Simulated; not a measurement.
Values for one crystal, relaxed and computed with PBEsol in a plane-wave PAW code; other levels are named.

| Property | Value |
|---|---|
| Volume per atom | 11.38 Å³ |
| Electronic character | metallic (no gap) |
| Highest zone-centre frequency | 70.1 meV |
| Gap with spin–orbit coupling | none (metallic) |
| Poisson's ratio | 0.43 |
| Hill bulk and shear moduli | 290 and 43.9 GPa |
| Formation energy from the elements (no fitted shifts) | 0.17 eV/atom |

**Question.** Which of these materials gives this?
A) WN, P-6m2 (N on 1a, W on 1d)
B) VN, P-6m2 (V on 1e, N on 1d)
C) RuN, zinc blende
D) Sr2RuO4, I4/mmm (Sr on 4e, Ru on 2a, O on 4e, O on 4c)

**Answer.** C, RuN, zinc blende

Space group F-43m (zinc blende). The workflow started from a Materials Project entry (that database holds measured and hypothetical structures alike); the Crystallography Open Database copy checked does not list it. Whether it is the stable phase at ambient conditions was not checked. The cell was relaxed with PBEsol under the symmetry of its start; its stability against distortions is not shown here. The run is not spin-polarised. Its formation energy is positive at this level, so the cell may be metastable or incomplete. With an odd number of electrons in the cell and no spin polarisation, the count alone makes it a metal. As this level gives no gap, shear constants depend on the k-mesh and smearing (Fermi–Dirac, 0.1 eV here). The references are the lowest solids computed at this level, not always the standard phases (solids in place of the gases). Spin–orbit coupling is left out wherever it is not named.

Potentials: the later of the program's two PAW sets.
